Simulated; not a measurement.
Input:

TiO2:
```
TiO2
1.0
    5.17000     0.00000     0.00000
    0.00000     9.25863     0.00000
    0.00000     0.00000     5.50381
Ti O
8 16
Cartesian
  0.71190   1.19432   4.99897
  3.29690   3.43499   0.50483
  4.45810   5.82364   3.25674
  1.87310   8.06431   2.24707
  4.45810   8.06431   0.50483
  1.87310   5.82364   4.99897
  0.71190   3.43499   2.24707
  3.29690   1.19432   3.25674
  4.22363   0.09455   4.68775
  1.63863   4.53476   0.81606
  0.94637   4.72387   3.56796
  3.53137   9.16408   1.93585
  0.94637   9.16408   0.81606
  3.53137   4.72387   4.68775
  4.22363   4.53476   1.93585
  1.63863   0.09455   3.56796
  2.39869   2.12778   4.90769
  4.98369   2.50153   0.59612
  2.77131   6.75710   3.34802
  0.18631   7.13085   2.15579
  2.77131   7.13085   0.59612
  0.18631   6.75710   4.90769
  2.39869   2.50153   2.15579
  4.98369   2.12778   3.34802
```

This is the PBE-relaxed structure. x, y and z are the axes in which the lattice vectors are written.

Question: All from plane-wave PAW PBE, unless another level is named. Give the formation energy from the elements (no fitted shifts).

Answer: -3.02 eV/atom.

Question: What about the band gap?

Answer: 2.39 eV (smallest direct gap 2.40 eV).

Question: What about the conduction-band minimum?

Answer: on the Y–Γ line, 69 % of the way from Y (k = 0.000, 0.156, 0.000 in fractions of the reciprocal vectors) (2 equivalent valleys).

Question: What about the valence-band maximum?

Answer: at Γ.

Space group Pbca. The cell was relaxed with PBE under the symmetry of its start. The run is not spin-polarised. The references are the lowest solids computed at this level, not always the standard phases (solids in place of the gases).

Potentials: the later of the program's two PAW sets.
